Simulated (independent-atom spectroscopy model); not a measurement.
X-ray reflectivity of CdTe / Bi₂Se₃ / Nb / Zr / GaN

Simulated: specular X-ray reflectivity by Parratt recursion with Névot-Croce roughness and Henke factors; no beam divergence or background; θ is the grazing angle of incidence, not 2θ. Photon energy 8047.8 eV; layers from the top.

```
 layer  density (g/cm³)  thickness (nm)  roughness of its top (nm)
  CdTe             5.45            6.84                       0.77
Bi₂Se₃              6.2            34.5                        0.6
    Nb             7.65              35                       0.76
    Zr             5.78             1.9                       0.36
   GaN             6.15       substrate                       0.63
```

(θ (°), log₁₀ R): (0.060, -0.02), (0.070, -0.02), (0.080, -0.03), (0.090, -0.03), (0.100, -0.03), (0.110, -0.04), (0.120, -0.04), (0.130, -0.05), (0.140, -0.05), (0.150, -0.05), (0.160, -0.06), (0.170, -0.06), (0.180, -0.07), (0.190, -0.08), (0.200, -0.08), (0.210, -0.09), (0.220, -0.10), (0.230, -0.11), (0.240, -0.12), (0.250, -0.13), (0.260, -0.14), (0.270, -0.16), (0.280, -0.18), (0.290, -0.21), (0.300, -0.25), (0.310, -0.32), (0.320, -0.45), (0.330, -0.66), (0.340, -0.70), (0.350, -0.80), (0.360, -1.36), (0.370, -1.35), (0.380, -0.96), (0.390, -1.09), (0.400, -1.36), (0.410, -1.76), (0.420, -2.12), (0.430, -1.57), (0.440, -1.45), (0.450, -1.57)

The reflectivity stays below one half from 0.31° on. Away from its ends the grid shows 2 minima deeper than 0.02 in log₁₀ R, and log₁₀ R is -1.6 at 0.45°.
